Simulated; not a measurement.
Problem. Each is relaxed and computed with DFT-PBEsol with PAW potentials. Which is the only metal?
A. Si3N4, P31c (Pearson symbol hP28)
B. SiO2, P4_2/nmc (Si on 2a, O on 4d)
C. SiC3, P-4m2 (C on 1a, C on 2g, Si on 1c)
D. ScSi, CsCl type

Solution. D, ScSi, CsCl type. ScSi: metal; SiC3: gap 1.15 eV (indirect); Si3N4: gap 4.55 eV (indirect); SiO2: gap 5.04 eV (indirect). Constructed cells (a structure type filled with these elements, in neither database checked): ScSi, CsCl type; SiO2, P4_2/nmc (Si on 2a, O on 4d). Typed or built starts, not in the databases checked: SiC3, P-4m2 (C on 1a, C on 2g, Si on 1c). Si3N4 in P31c is the α form, common at ambient pressure beside the β form. Not the usual ambient phase: SiO2, P4_2/nmc (Si on 2a, O on 4d). Unstable at this level: ScSi, CsCl type. All cells were relaxed under the symmetry of their starts (and spin orders); stability against distortions was not tested throughout. Named crystals with no word on spin ran without spin polarisation.

Potentials: the earlier of the program's two PAW sets. The files were generated under PBE; for other functionals the program regenerates the frozen cores, and for LDA and PBEsol the local potential too.
